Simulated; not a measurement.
**zincblende-structured RaTe**

Computed with an electronic-structure code (plane waves, PAW, 600 eV cutoff): r²SCAN, scalar-relativistic, no spin polarisation, 6×6×6 k-mesh, Gaussian smearing of 0.05 eV; PAW files: the program's generated set soft_2.

```
Ra Te
1.0
     0.00000    4.01838    4.01838
     4.01838    0.00000    4.01838
     4.01838    4.01838    0.00000
Ra Te
1 1
Direct
  0.00000 0.00000 0.00000
  0.25000 0.25000 0.25000
```

This is a trial structure: the heavier alkaline earths' oxides and chalcogenides take the rock-salt structure.

The cell is relaxed to zero pressure at this level.

Elastic constants come from the stress of slightly strained cells with relaxed atoms, in GPa, Voigt order xx, yy, zz, yz, xz, xy in the Cartesian frame of the vectors above.

```
19.0 17.8 17.8  0.0  0.0  0.0
17.8 19.0 17.8  0.0  0.0  0.0
17.8 17.8 19.0  0.0  0.0  0.0
 0.0  0.0  0.0  3.4  0.0  0.0
 0.0  0.0  0.0  0.0  3.4  0.0
 0.0  0.0  0.0  0.0  0.0  3.4
```

**Question.** Is the crystal mechanically stable, and what are its polycrystalline moduli?

**Answer.** Stable against homogeneous strain: the smallest eigenvalue of the tensor is 1.2 GPa. Hill averages: K = 18.2 GPa, G = 1.7 GPa, E = 5.1 GPa, ν = 0.45.

The equation of state, an independent route, gives B0 = 18.2 GPa, against 18.2 GPa here.

No spin–orbit coupling, a notable omission for heavy elements.

Wall-clock times with 2 atoms in the input, where recorded: r2SCAN single point (6 runs), 3.3 to 18 s each; r2SCAN elastic-constant run, 60 s. They ran on 2 threads of AMD EPYC 9R45 (Zen 5). The times give a sense of scale, and aren't a controlled comparison. The hosts were shared, and the program was a development build.
